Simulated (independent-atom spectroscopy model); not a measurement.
Simulated ion backscattering from a thin film (Rutherford cross sections with L'Ecuyer screening, mean atomic weights, no energy loss or resonances); ideal resolution, and atoms about as light as the ion give no peak. Conditions: 2 MeV ⁴He ions, scattering angle 165°.

Problem. Which composition gives this spectrum?

| energy (keV) | relative intensity |
| --- | --- |
| 732 | 6.4 |
| 1757 | 72.4 |
| 1793 | 100.0 |

In this model the signal per atom, relative to the largest, is 0.0159 for the peak at 732, 0.724 for the peak at 1757, 1.00 for the peak at 1793.

A. Nd₂SbO₂
B. NdSbO₄
C. Nd₂Sb₃O₂
D. Nd₃SbO₇

Solution. B. Assignments: 732 O, 1757 Sb, 1793 Nd. Intensity over signal per atom gives O 6.4/0.0159 ≈ 400, Sb 72.4/0.724 ≈ 100, Nd 100.0/1.00 ≈ 100, in the ratio 4 : 1 : 1.
